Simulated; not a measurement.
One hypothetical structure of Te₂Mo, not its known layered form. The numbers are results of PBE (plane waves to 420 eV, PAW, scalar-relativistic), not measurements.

```xyz
12
Lattice="5.8885 0.0000 0.0000 -2.9442 5.0996 0.0000 0.0000 0.0000 11.3732" Properties=species:S:1:pos:R:3 pbc="T T T"
Mo     0.0000     3.3997    10.6753
Mo     2.9442     1.6999     4.9887
Mo     2.9442     1.6999     0.6979
Mo     0.0000     3.3997     6.3845
Te     0.0000     0.0000     0.0000
Te     0.0000     0.0000     5.6866
Te     4.4044     0.8569     2.8433
Te     1.4601     4.2427     8.5299
Te     2.9442     3.3859     2.8433
Te    -1.4601     4.2427     8.5299
Te     1.4841     0.8569     2.8433
Te     0.0000     1.7137     8.5299
```

Determine the symmetry and give the standard cell with its independent sites.

Space group P6₃/mmc (No. 194); a = b = 5.8885 Å, c = 11.3732 Å, α = β = 90.00°, γ = 120.00°

| atom | site | symmetry | x | y | z |
|---|---|---|---|---|---|
| Mo | 4f | 3m. | 0.6667 | 0.3333 | 0.0614 |
| Te | 2a | -3m. | 0.0000 | 0.0000 | 0.0000 |
| Te | 6h | mm2 | 0.3361 | 0.1680 | 0.2500 |

Give the shortest distances between elements (the closest pairs, up to four, under 3.6 Å).

Mo–Te 2.73 Å; Te–Te 2.92 Å.

| Item | Result |
|---|---|
| Volume per atom | 28.46 Å³ |
| Band gap | zero (metallic) |
| Density of states at the Fermi level | about 0.84 states/eV/atom (0.05 eV Fermi–Dirac broadening, 8×8×4 k-mesh) |

The relaxed cell holds short Te–Te contacts (2.92 Å). The run was not spin-polarised. A magnetic state may lie lower.

The run could not lose the symmetry of its start.

The first start was generated by placing the elements on the sites of the MgZn₂ (C14) structure type. The layered 2H form of MoTe₂ has the same space group, P6₃/mmc (No. 194), but its atoms sit on other sites, so the metallic result here says nothing about that form.
